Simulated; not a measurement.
Stability checks on a candidate for BaTaO₃

It was reached by relaxing an invented guess, and it needn't be the stable form of this composition.

The calculation used an electronic-structure code, DFT PBE, scalar-relativistic, plane waves, PAW. Settings of the last relaxation (5-atom cell): 420 eV, 10×10×10 k points, Gaussian smearing of 0.10 eV, no spin polarisation.

```cif
data_structure
_symmetry_space_group_name_H-M 'P 1'
_symmetry_Int_Tables_number 1
_cell_length_a 4.1175
_cell_length_b 4.1175
_cell_length_c 4.1175
_cell_angle_alpha 90.000
_cell_angle_beta 90.000
_cell_angle_gamma 90.000
_cell_volume 69.81
loop_
_atom_site_label
_atom_site_type_symbol
_atom_site_fract_x
_atom_site_fract_y
_atom_site_fract_z
_atom_site_occupancy
Ba1 Ba 0.00000 0.00000 0.00000 1
Ta1 Ta 0.50000 0.50000 0.50000 1
O1 O 0.50000 0.00000 0.50000 1
O2 O 0.50000 0.50000 0.00000 1
O3 O 0.00000 0.50000 0.50000 1
```

Formation energies are uncorrected and refer to the elements' standard structures at the same level (O₂ as a molecule).

Question: These tests were run: energy against the elements; random kick, then relaxation without symmetry; phonons on a 2×2×2 q mesh; elastic tensor. What do they show?

Answer:

```csv
test,result
energy against the elements,−2.87 eV/atom
"random kick, then relaxation without symmetry",returns
phonons on a 2×2×2 q mesh,no imaginary mode on the mesh
elastic tensor,least eigenvalue 73 GPa
```

It fails none of these tests. Other phases of the system weren't compared here, so this isn't yet thermodynamic stability.

Spin–orbit coupling, which can matter for Ta, is left out. An odd number of electrons in the primitive cell allows no gap without spin; a larger cell or a magnetic state could open one. The cell is a metal run without spin; a magnetic state may lie lower. The kick test ran on a coarse mesh. The run for the phonons used a 10×10×10 k mesh and Fermi–Dirac smearing of 0.15 eV. The run for the elastic tensor used a 10×10×10 k mesh and Fermi–Dirac smearing of 0.15 eV.

Wall time of the runs, where recorded: PBE single point (5 atoms), 11 s; PBE elastic-constant run (5 atoms), 44 s; PBE cell relaxation (2 runs, 5 atoms), 14 s to 1.8 min each; PBE phonon run, 6.3 min. They ran on one thread of Intel Xeon 6975P-C (Granite Rapids). Launch command: `dft run input.yaml --threads 1 --pin off --max-ram 2560MiB --backend cpu --events-out ev --progress --plain --runs-dir out`. Each time covers all that its run computed. The hosts were shared, so the times are rough. The program was a development build.
